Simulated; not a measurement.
Question: TeO2 in space group P2_12_12_1 (No. 19; Te on 4a, O on 4a, O on 4a) is relaxed with plane-wave PAW r²SCAN. What lattice parameters of the conventional cell result?

Answer: a = 4.435 Å, b = 4.884 Å, c = 8.780 Å.

Question: Give the free coordinates with the occupied sites.

Answer: In one choice of origin and axes:

```
atom  site  symmetry       x       y       z
----  ----  --------  ------  ------  ------
Te      4a         1  0.3815  0.0323  0.6025
O       4a         1  0.2740  0.3568  0.4601
O       4a         1  0.1707  0.7533  0.2751
```

Question: Is it a metal or does it have a gap at this level?

Answer: A gap of 3.50 eV, indirect.

The workflow started from a Materials Project entry (that database holds measured and hypothetical structures alike); the Crystallography Open Database files this formula in space group No. 19, but the cells were not matched. Whether it is the stable phase at ambient conditions was not checked. The r²SCAN relaxation kept the symmetry of its start; whether a distortion lowers the energy is not shown. Scalar-relativistic: spin–orbit coupling is off unless named, which matters more the heavier the elements.

Potentials: the earlier of the program's two PAW sets.
